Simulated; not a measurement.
TaW3 in space group Fm-3m (No. 225; Ta on 4a, W on 8c, W on 4b) at seven volumes, plane-wave PAW LDA, scaled uniformly. One row is withheld.

| V (Å³/atom) | P (GPa) |
|---|---|
| 14.335 | 35.29 |
| 14.807 | ? |
| 15.280 | 10.00 |
| 15.752 | 0.00 |
| 16.225 | -8.53 |
| 16.697 | -15.82 |
| 17.170 | -22.07 |

Task: Fit the shown pressures and predict the withheld one.

Result: P = (3/2)B₀(x^(7/2) − x^(5/2))[1 + (3/4)(B′ − 4)(x − 1)] with x = (V₀/V)^(2/3). Least squares on the six rows gives V₀ = 15.753 Å³/atom, B₀ = 307 GPa, B′ = 4.19. At V = 14.807, x = 1.0422 and P = 21.65 GPa. The run itself gave 21.69 GPa.

The first step of the workflow began from a Materials Project structure, measured or hypothetical; the Crystallography Open Database copy checked does not list it. With Ta and W taken as one species the cell has the higher symmetry Im-3m, so it may be an ordered model of a mixed-site phase. Its standing as an ambient phase is unchecked. Symmetry was held in the LDA relaxation; of distortions, only those at the zone centre were tested. The run is not spin-polarised. Spin–orbit coupling is left out wherever it is not named.

Potentials: the earlier of the program's two PAW sets. The files were generated under PBE; for other functionals the program regenerates the frozen cores, and for LDA and PBEsol the local potential too.
